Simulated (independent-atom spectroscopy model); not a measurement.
# Angle-resolved photoemission from 2.4 nm SiO₂ on SiC

Model calculation of the angle-resolved photoelectron peak ratio of a uniform film on a substrate, with effective attenuation lengths from TPP-2M inelastic mean free paths (nominal band gaps) corrected for elastic scattering by the single-scattering albedo, Dirac-Hartree-Slater cross sections, magic-angle geometry in the dipole approximation. Angles are from the surface normal. Film SiO₂ (2.04 g/cm³) on SiC (3.21 g/cm³), photon energy 1253.6 eV, peaks O 1s (film) and C 1s (substrate).

Attenuation lengths: 2.10 nm for the film peak in the film, 2.69 nm for the substrate peak in the film and 1.93 nm in the substrate.

The ratio is R = R∞·[1 − exp(−d/(L_f cos θ))]/exp(−d/(L_s cos θ)), with L_f and L_s the first two lengths and R∞ = 2.642 the ratio of the bulk signals, which holds the third.

```
emission angle (°)  film/substrate ratio
                 0                  4.40
                10                  4.50
                20                  4.81
                30                  5.43
                40                  6.58
                45                  7.49
                50                  8.82
                55                  10.8
```
